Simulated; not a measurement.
Task: Monolayer Ga2O3 (polar In2Se3 (zinc-blende-like)-type, P3m1 in the vacuum cell, 5 atoms) is relaxed with plane-wave PAW r²SCAN+D4. What in-plane lattice and thickness result?

Result: a = 3.031 Å; 4.45 Å between the outermost nuclei.

Band gap: 2.07 eV (indirect). Valence-band maximum: at K. Conduction-band minimum: at Γ. Electron affinity (Kohn–Sham): 6.86 from the upper, 4.03 eV from the lower vacuum level. Hole effective mass, in the valley at K: 8.3 mₑ. Hole effective mass with spin–orbit coupling, in the valley at K: 8.4 mₑ. HSE06 gap on the r²SCAN+D4 cell: 3.10 eV. HSE06 gap with spin–orbit coupling on the r²SCAN+D4 cell: 3.09 eV. Bader charges: O -1.32 to -1.27, Ga +1.89 to +1.99 e.

The layer was typed in or built on a layer type; whether it exists free-standing was not checked. The cell was relaxed with r²SCAN+D4 under the symmetry of its start; whether a distortion lowers the energy is not shown. Spin–orbit coupling is left out wherever it is not named.

Potentials: the later of the program's two PAW sets.
